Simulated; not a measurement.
YCo3B2 in space group P6/mmm (No. 191; Co on 3g, Y on 1a, B on 2c) at seven volumes, plane-wave PAW PBE, shape and atoms relaxed at each. One row is withheld.

| V (Å³/atom) | P (GPa) |
|---|---|
| 9.905 | 23.78 |
| 10.231 | 14.57 |
| 10.558 | ? |
| 10.884 | 0.00 |
| 11.211 | -5.74 |
| 11.537 | -10.65 |
| 11.864 | -14.84 |

Fit the shown pressures and predict the withheld one.

P = (3/2)B₀(x^(7/2) − x^(5/2))[1 + (3/4)(B′ − 4)(x − 1)] with x = (V₀/V)^(2/3). Least squares on the six rows gives V₀ = 10.884 Å³/atom, B₀ = 207 GPa, B′ = 4.23. At V = 10.558, x = 1.0205 and P = 6.71 GPa. The run itself gave 6.72 GPa.

The workflow started from an entry of the Crystallography Open Database (COD). Whether it is the stable phase at ambient conditions was not checked. The PBE relaxation kept the symmetry of its start; whether a distortion lowers the energy is not shown. The workflow began spin-polarised and lost its moments.

Potentials: the later of the program's two PAW sets.
